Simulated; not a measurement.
A starting guess for Sn:

```xyz
2
Lattice="3.3962 0.0000 0.0000 -1.6981 2.9412 0.0000 0.0000 0.0000 5.5461" Properties=species:S:1:pos:R:3 pbc="T T T"
Sn     0.0000     1.9608     4.1595
Sn     1.6981     0.9804     1.3865
```

### Question
What pressure does PBE (plane waves, PAW) find here?

### Answer
0.1 GPa.

### Question
Cell and atoms are relaxed under the start's symmetry. What changes?

### Answer
The volume grows by 0.0 % and the energy changes by -2 meV/atom; space group P6_3/mmc. Structure at the end of this first relaxation, on a coarse k-mesh:
```xyz
2
Lattice="3.3734 0.0000 0.0000 -1.6867 2.9214 0.0000 0.0000 0.0000 5.6242" Properties=species:S:1:pos:R:3 pbc="T T T"
Sn     0.0000     1.9476     4.2182
Sn     1.6867     0.9738     1.4061
```

The start of the workflow was typed in or built on a structure type; neither database checked (COD, Materials Project) lists it. It is not the phase usual at ambient conditions (space group No. 141). The PBE relaxation kept the symmetry of its start; its stability against distortions is not shown here. Spin–orbit coupling is left out wherever it is not named.

Potentials: the earlier of the program's two PAW sets.
